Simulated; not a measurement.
# Computed properties of VS2

VS$_{2}$:
```
VS2
1.0
    1.55889     0.90002     6.00176
   -1.55889     0.90002     6.00176
    0.00000    -1.80005     6.00176
V S
1 2
Cartesian
  0.00000   0.00000   0.00000
  0.00000   0.00000  13.47381
  0.00000   0.00000   4.53147
```

Space group R-3m (No. 166); conventional cell a = b = 3.1178 Å, c = 18.0053 Å, α = β = 90.00°, γ = 120.00°.

Method: the unnamed program at the PBEsol level (PAW). Geometry: relaxed at this level of theory. Other levels are named where they apply.

Cell and energy:

```json
{
  "volume_per_atom": "16.84 Å³",
  "density": "3.78 g/cm³",
  "Formation energy from the elements (no fitted shifts)": "-0.94 eV/atom"
}
```

Electronic structure:

```json
{
 "electronic_character": "metallic (no gap)",
 "Density of states at the Fermi level": "0.73 states/eV per atom (mean over ±0.08 eV)"
}
```

Magnetism:

```json
{
 "magnetic_order": "non-magnetic (starting moments vanished)"
}
```

Mechanics:

```json
{
 "Elastic constants (relaxed ions, GPa)": "C11 = 175, C12 = 27.7, C13 = 7.3, C14 = 0.6, C33 = 33.2, C44 = 6.1",
 "mechanical_stability": "stable (all eigenvalues of C positive)"
}
```

Phonons:

```json
{
  "highest_zone_centre_frequency": "451 cm⁻¹",
  "zone_centre_stability": "no imaginary mode at Γ"
}
```

The first step of the workflow began from a Materials Project structure, measured or hypothetical; the Crystallography Open Database copy checked does not list it. Its standing as an ambient phase is unchecked. Symmetry was held in the PBEsol relaxation. The workflow began spin-polarised and lost its moments. A crystal of weakly bound layers computed without a dispersion correction: the cell and the soft elastic constants depend strongly on that. As this level gives no gap, shear constants depend on the k-mesh and smearing (Fermi–Dirac, 0.1 eV here). As this level gives no gap, phonon frequencies hold no LO–TO term and depend on the k-mesh and smearing (Fermi–Dirac, 0.1 eV here). The references are the lowest solids computed at this level, not always the standard phases.

Potentials: the later of the program's two PAW sets.
